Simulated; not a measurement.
Input:

Input:
```yaml
crystal:
  lattice:
    - [3.4463606213, -2.4462792461, 0.0]
    - [3.4463606213, 2.4462792461, 0.0]
    - [0.0, 0.0, 6.9019031453]
  atoms:
    - { symbol: Ba, position: [0.7499351104, 0.2500648896, 0.25] }
    - { symbol: Ba, position: [0.2500648896, 0.7499351104, 0.75] }
kpoints:
  mp_grid: { grid: [10, 10, 6] }
hamiltonian:
  xc: pbesol
  pseudopotentials: { kind: paw }
scf:
  occupations: { method: fermi_dirac, width: 0.1 }
phonons:
  method: dfpt
  response_accuracy: low
  eigenvectors: true
  rigid_motions: translations
```

Output (shortened):

```
Pseudopotential: Ba, paw, valence charge 10
Functional definition: PBEsol
Crystal: 2 atoms, lattice volume = 116.377 Å³
Basis set: ecut = 420 eV, 2289 PW (Γ), exchange–correlation on 60×60×96 points (8 copies of the dense FFT grid, shifted against one another)
Bands: 14, of which v1, the nominal top of the filled ones, is band 10 counted from 1 (9 counted from 0)
Symmetry: 8 space group operations
k-points: 124 of 600 (irreducible under 4 space group operations, time reversal used)
SCF iter   1: F=—  HF=-11725.260147 eV  |F-HF|=—  |Δ(HF+E_count)|=         —  Δρ=1.76e-3  dr2=3.24e-3  ethr=1.77e-3  ⟨swp⟩=7.6  Hψ=26118  notcnv=0  defer=2
automatic band count: the SCF goes on with 18 bands, as 14 were too few: the levels above may hold too much charge
preconditioner: auto → Kerker (q_TF=auto, 2.034 Å⁻¹)
SCF iter   2: F=—  HF=-11725.260623 eV  |F-HF|=—  |Δ(HF+E_count)|=   4.75e-4  Δρ=1.13e-3  dr2=1.62e-3  ethr=1.62e-5  ⟨swp⟩=2.2  Hψ=4118  notcnv=0  defer=3
SCF iter   3: F=—  HF=-11725.260696 eV  |F-HF|=—  |Δ(HF+E_count)|=   7.39e-5  Δρ=1.45e-4  dr2=2.04e-5  ethr=8.12e-6  ⟨swp⟩=2.8  Hψ=3129  notcnv=0  defer=3
SCF iter   4: F=—  HF=-11725.260708 eV  |F-HF|=—  |Δ(HF+E_count)|=   1.12e-5  Δρ=6.74e-5  dr2=2.61e-6  ethr=1.02e-7  ⟨swp⟩=2.6  Hψ=3840  notcnv=0  defer=3
SCF iter   5: F=—  HF=-11725.260712 eV  |F-HF|=—  |Δ(HF+E_count)|=   4.39e-6  Δρ=6.66e-6  dr2=5.43e-8  ethr=1.30e-8  ⟨swp⟩=3.0  Hψ=3545  notcnv=0  defer=3
SCF iter   6: F=—  HF=-11725.260712 eV  |F-HF|=—  |Δ(HF+E_count)|=   2.09e-7  Δρ=1.28e-6  dr2=2.23e-9  ethr=2.71e-10  ⟨swp⟩=3.0  Hψ=3705  notcnv=0  defer=3
SCF iter   7: F=—  HF=-11725.260712 eV  |F-HF|=—  |Δ(HF+E_count)|=  9.26e-10  Δρ=2.47e-7  dr2=1.00e-10  ethr=1.11e-11  ⟨swp⟩=2.4  Hψ=2929  notcnv=0  defer=3
SCF iter   8: F=-11725.260712 eV  HF=-11725.260712 eV  |F-HF|=3.64e-12  |Δ(HF+E_count)|=  3.82e-11  Δρ=4.73e-8  dr2=1.88e-12  ethr=1.00e-12  ⟨swp⟩=6.8  Hψ=10697  notcnv=0
SCF 1 converged in 8 iterations: F = -11725.260712 eV  dr2 = 1.88e-12
DFPT response loops at Γ: preconditioner auto → Kerker (q_TF=auto, 2.034 Å⁻¹) (partly filled bands, converged f_vac=0.000) …
phonon interpolation: 4 periodic images of 2 blocks of the force constants (a block to an ordered pair of atoms and a translation) lie up to 7.34e-4 Å farther …
SCF converged after 8 iterations
Free energy (F): -11725.260712 eV
Harris-Foulkes:  -11725.260712 eV  (|F-HF|=3.64e-12)
Internal energy: -11725.175152 eV  (E = F + TS)
E sigma→0 (E₀):  -11725.217932 eV
Entropy (-TS):   -0.085560 eV (-42.780 meV/atom)
Fermi energy:    6.342552 eV
--- Per-component energies (eV) ---
  E_band       = -157.030643
  E_kinetic    = 333.866953
  E_local      = -716.059068  (includes V_loc(G=0)·N_el)
  E_nonlocal   = 117.100901
  E_hartree    = 224.638082
  E_xc         = -330.643847
  E_vxc        = -267.216930  (∫ρ·V_xc dr)
  E_paw        = -10281.035164  (= ΣΔE_a)
  E_vpaw       = -73.998644  (= ΣTr[D̂ρ^β])
  E_aug_tail   = -0.000004  (compensation charges beyond the density's cutoff)
  E_ewald      = -1073.345870
  E_core_change = 0.302866  (= ΣΔE_core)
  E_smearing   = -0.085560  (= −TS)
  E_closure    =  0.000000  (closes the sum)
  Σ components = -11725.260712   (vs F -11725.260712, Δ=0.00e0)
  [band-id]    e_kinetic+e_local+e_nonlocal+2·e_hartree+e_vxc+e_vpaw+e_augmentation_tail = -157.030629   (vs E_band -157.030643, Δ=1.35e-5)
--- Band table (eV; the first three rows and the last of 124) ---
  k-point 0: bands = ["-22.3818", "-22.3203", "-7.8537", "-7.4460", "-7.2619", "-7.2561", "-7.2558", "-7.2552", "3.5399", "5.3842", "6.9906", "7.8306", "8.2330", "8.2439", "8.2591", "9.7766", "9.8030", "9.8073"]
  k-point 1: bands = ["-22.3777", "-22.3245", "-7.8168", "-7.4336", "-7.2998", "-7.2689", "-7.2614", "-7.2556", "3.6836", "5.3432", "7.0499", "7.6216", "8.1067", "8.1821", "8.3812", "9.5656", "9.7379", "9.8368"]
  k-point 2: bands = ["-22.3666", "-22.3358", "-7.7141", "-7.4162", "-7.3997", "-7.3046", "-7.2601", "-7.2568", "4.0819", "5.1158", "7.2227", "7.3849", "7.8137", "7.8859", "8.7846", "9.3885", "9.6881", "9.7352"]
  k-point 123: bands = ["-22.2975", "-22.2975", "-7.7634", "-7.7634", "-7.5613", "-7.5613", "-7.4703", "-7.4703", "6.0646", "6.0646", "6.5355", "6.5355", "8.1858", "8.1858", "8.2775", "8.2775", "10.8831", "10.8831"]
--- Phonons (Γ-DFPT): 3 representative perturbations + reference, on 124 of 600 k-points (Σ response iterations 7) ---
  ASR residual: 5.371e-4 → 0.000e0 eV/Å²; symmetrization residual: 3.679e-14 eV/Å²
  ASR residual per site (eV/Å²): 5.37e-4 5.37e-4
  Γ frequencies (cm⁻¹): 0.00 0.00 0.00 23.91 51.38 78.50
  non-analytic LO–TO correction: not included (Born effective charges unavailable; polar crystals: no LO–TO splitting at Γ)
```

Cost: about 50 core-seconds (a rough figure) on shared cores.

Space group Cmcm (nearly bcc (W type)). The cell holds two atoms, where the primitive cell of bcc holds one, so the three nonzero frequencies at Γ are those of bcc's zone-boundary point N, folded back, and not optical modes of bcc barium. The cell lies within 0.08 Å of space group Im-3m (bcc (W type)), so the lower symmetry may be a remainder of the relaxation. The PBEsol relaxation kept the symmetry of its start; of distortions, only those at the zone centre were tested. As this level gives no gap, phonon frequencies hold no LO–TO term and depend on the k-mesh and smearing (Fermi–Dirac, 0.1 eV here). Spin–orbit coupling is left out wherever it is not named.

Potentials: the later of the program's two PAW sets.

The program is a plane-wave DFT code.
